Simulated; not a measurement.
hypothetical BAs (rock salt)

```
CELL_PARAMETERS angstrom
      0.00000     2.30682     2.30682
      2.30682     0.00000     2.30682
      2.30682     2.30682     0.00000
ATOMIC_POSITIONS crystal
  As 0.00000 0.00000 0.00000
  B  0.50000 0.50000 0.50000
```

Equation-of-state scan: isotropic scaling of the cell above, V₀ being its volume. Symmetry pins the atoms to their sites.

Method: PBE (plane waves to 420 eV, PAW, scalar-relativistic). k mesh 17×17×17 (Γ-centred), Fermi-Dirac smearing 0.05 eV. Compression counts positive. BAs was placed on the rocksalt prototype; in this space group it isn't among the measured cells at hand, so it is a hypothetical phase, unless it forms under other conditions; the measured ambient cells at hand have space group No. 216. BAs was relaxed with its symmetry unable to fall.

At one point of the scan the stress tensor (GPa) is:

```
    5.8      0.0      0.0
    0.0      5.8      0.0
    0.0      0.0      5.8
```

Which point is it?
A) V/V₀ = 0.950
B) V/V₀ = 0.960
C) V/V₀ = 0.990
D) V/V₀ = 0.970

B, V/V₀ = 0.960

(A scan under strain: stresses follow from slopes of the energy per volume, elastic moduli from its curvatures.)
